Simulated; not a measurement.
TaS2:
```xyz
6
Lattice="3.3406 0.0000 0.0000 -1.6703 2.8931 0.0000 0.0000 0.0000 13.9507" Properties=species:S:1:pos:R:3 pbc="T T T"
Ta     0.0000     0.0000     3.4877
Ta     0.0000     0.0000    10.4630
S      0.0000     1.9287     1.9247
S      1.6703     0.9644    12.0260
S      1.6703     0.9644     8.9000
S      0.0000     1.9287     5.0507
```

Relaxed with PBE. Special points in fractions of this cell's reciprocal vectors: Γ (0.000, 0.000, 0.000); M (0.500, 0.000, 0.000); K (0.333, 0.333, 0.000); A (0.000, 0.000, 0.500); L (0.500, 0.000, 0.500); H (0.333, 0.333, 0.500).

**Question.** List the band energies nearest the Fermi level at these points for DFT-PBE with PAW potentials.

**Answer.** In eV from the Fermi level; about four levels below and three above (degenerate sets whole), none deeper than 8.9 eV; points with the same levels are listed once.

```csv
k,below,above
Γ,-1.33 -1.33 -1.33 -1.33 -1.05,0.77 1.33 3.21 3.21
M,-1.31 -1.27 -0.33 -0.21,3.56 3.58 3.92
K,-2.78 -2.67 -1.77 -1.77,0.67 0.67 2.32
A,-1.33 -1.33 -1.33 -1.33,1.10 1.10 3.22 3.22 3.22 3.22
L,-1.29 -1.29 -0.26 -0.26,3.57 3.57 3.92 3.92
H,-2.73 -2.73 -1.77 -1.77,0.67 0.67 2.33 2.33
```

Space group P6_3/mmc. The workflow started from a Materials Project entry (that database holds measured and hypothetical structures alike); the Crystallography Open Database files this formula in space group No. 194, but the cells were not matched. It is not the phase usual at ambient conditions (space group No. 164). The PBE relaxation kept the symmetry of its start; whether a distortion lowers the energy is not shown. No spin polarisation was allowed. The volume lies over 15 % above that of the usual cell of this phase: another minimum, or an error of the functional. A crystal of weakly bound layers computed without a dispersion correction: the cell and the soft elastic constants depend strongly on that. Spin–orbit coupling is left out wherever it is not named.

Potentials: the later of the program's two PAW sets.
